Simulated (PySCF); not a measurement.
**Cl3FSn (SMILES [F][Sn]([Cl])([Cl])[Cl]): properties at several levels of theory**

| quantity | value | level | conditions |
|---|---|---|---|
| dipole moment | 1.06 D | PBE/def2-TZVP, PySCF | [1] |
| dipole moment | 1.13 D | ωB97X/def2-TZVP, PySCF | [1] |
| highest occupied level | -8.45 eV | PBE/def2-TZVP, PySCF | [1] |
| highest occupied level | -12.41 eV | ωB97X/def2-TZVP, PySCF | [1] |
| mean static polarisability | 74.2 bohr³ | PBE/def2-TZVP, PySCF | [1] |
| mean static polarisability | 69.8 bohr³ | ωB97X/def2-TZVP, PySCF | [1] |
| orbital gap | 4.05 eV | PBE/def2-TZVP, PySCF | [1] |
| orbital gap | 10.95 eV | ωB97X/def2-TZVP, PySCF | [1] |

[1] gas phase, geometry PBE0-D3(BJ)/def2-SVP.

Read each number with its level of theory.
